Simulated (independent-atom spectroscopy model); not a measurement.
Calculated: angle-resolved photoelectron peak ratio of a uniform film on a substrate, with effective attenuation lengths from TPP-2M inelastic mean free paths (nominal band gaps) corrected for elastic scattering by the single-scattering albedo, Dirac-Hartree-Slater cross sections, magic-angle geometry in the dipole approximation. Angles are from the surface normal. Film SiO₂ (2.11 g/cm³) on SrTiO₃ (5.12 g/cm³), photon energy 1486.7 eV, peaks Si 2s (film) and Ti 2p3/2 (substrate).

Attenuation lengths: 3.50 nm for the film peak in the film, 2.81 nm for the substrate peak in the film and 1.69 nm in the substrate.

Q: The model is R = R∞·[1 − exp(−d/(L_f cos θ))]/exp(−d/(L_s cos θ)), with L_f and L_s the lengths of the film and substrate peaks in the film, and R∞ = 0.4889 the ratio of the two bulk signals. How thick is the film?

| emission angle (°) | film/substrate ratio |
| --- | --- |
| 0 | 10.7 |
| 10 | 11.3 |
| 20 | 13.3 |
| 30 | 18.0 |
| 40 | 29.6 |
| 45 | 42.1 |
| 50 | 66.5 |
| 55 | 121 |

A: d = 8.9 nm. At normal emission 1 − exp(−d/L_f) = 0.921 and exp(−d/L_s) = 0.0420, which gives R ≈ 10.7.
